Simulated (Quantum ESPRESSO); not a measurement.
# Quadrupole interaction in CsPbCl$_{3}$

```
CELL_PARAMETERS angstrom
      4.00316     2.31122     3.29556
     -4.00316     2.31122     3.29556
      0.00000    -4.62245     3.29556
ATOMIC_POSITIONS crystal
  Cs 0.50000 0.50000 0.50000
  Pb 0.00000 0.00000 0.00000
  Cl 0.50000 0.01860 0.98140
  Cl 0.98140 0.50000 0.01860
  Cl 0.01860 0.98140 0.50000
```
The cell comes from the Materials Project (a computed structure). It is CsPbCl3 in R32; whether this form has been observed was not checked. Stability against distortions was not tested.

Convention: |Vzz| is the largest principal value, η_Q = (Vxx − Vyy)/Vzz, |C_Q| = |eQVzz/h|. Cores are frozen. Against all-electron runs on small test molecules, this scheme's |Vzz| missed by −3 to −9 % on Cl. Cs, Pb had no test against all-electron runs. Spin–orbit coupling is left out, a limit on Cs, Pb.

Quadrupole moments taken as inputs (sizes, barn, from the tables of PySCF and pymatgen): ¹³³Cs 0.00343, ³⁵Cl 0.0817.

**Question.** What do the calculations give at each independent site (field gradients by PBE PAW (JTH datasets; density from pw.x of a modified build of Quantum ESPRESSO, gradients reconstructed from it by a script), 25 Ha, k-mesh 4×4×4 through Γ)?

**Answer.** 
| site | site symmetry | Vzz (a.u.) | η_Q | ∣C_Q∣ (MHz) |
|---|---|---|---|---|
| Cs (atom 1) | 32 | 0.033 | 0.00 | 0.027 (¹³³Cs) |
| Pb (atom 2) | 32 | -0.023 | 0.00 | – |
| Cl (atoms 3, 4, 5) | 2 | 0.865 | 0.03 | 16.6 (³⁵Cl) |
